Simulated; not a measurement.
Q: Band gap from PBE minus that from r²SCAN+D4 (eV), each on its own relaxed cell (plane waves, PAW; no spin–orbit coupling, no Hubbard U), over 44 phases of the class «layered and molecular crystals»: what sign and size do you expect?

A: Mean -0.20 eV, median -0.13 eV, mean absolute 0.36 eV; eight in ten lie between -0.81 and 0.40 eV, and 32 % are above zero.

Some cases that may be named, with their rank among the 44 from the lowest: BN, P6_3/mmc (B on 2c, N on 2d) -0.40 eV (rank 14); SnSe2, CdI2 type -0.27 eV (rank 20); Bi2Se3, R-3m (Bi on 6c, Se on 3a, Se on 6c) 0.02 eV (rank 31); WS2, P6_3/mmc (W on 2c, S on 4f) 0.45 eV (rank 43); PtS2, CdI2 type 0.60 eV (rank 44).

The phases are those computed here (of each formula those with measured values and the lowest at some level), not a balanced benchmark, and neither functional is the truth. Pairs that end in unlike spin orders or unlike minima (c/a over 6 % apart, 30 % for weakly bound crystals), magnets with 4f shells, solids of gases and phases set aside for tests are left out.

Any phases with moments are in the orders computed and without U. Many are weakly bound layers, chains or molecules, and some relaxed far from the usual cell.

Relaxed far from the usual cell of the phase: BN, P6_3/mmc (B on 2c, N on 2d) with PBE; SnSe2, CdI2 type with PBE; WS2, P6_3/mmc (W on 2c, S on 4f) with PBE; PtS2, CdI2 type with PBE. Weakly bound layers, chains or molecules computed without a dispersion correction, so cells and soft constants are ill determined: BN, P6_3/mmc (B on 2c, N on 2d) with PBE; SnSe2, CdI2 type with PBE; Bi2Se3, R-3m (Bi on 6c, Se on 3a, Se on 6c) with PBE; WS2, P6_3/mmc (W on 2c, S on 4f) with PBE; PtS2, CdI2 type with PBE. All cells were relaxed under the symmetry of their starts (and spin orders); stability against distortions was not tested throughout. Named crystals with no word on spin ran without spin polarisation. Spin–orbit coupling is left out wherever it is not named.

Potentials: the later of the program's two PAW sets.

The program is a plane-wave DFT code.
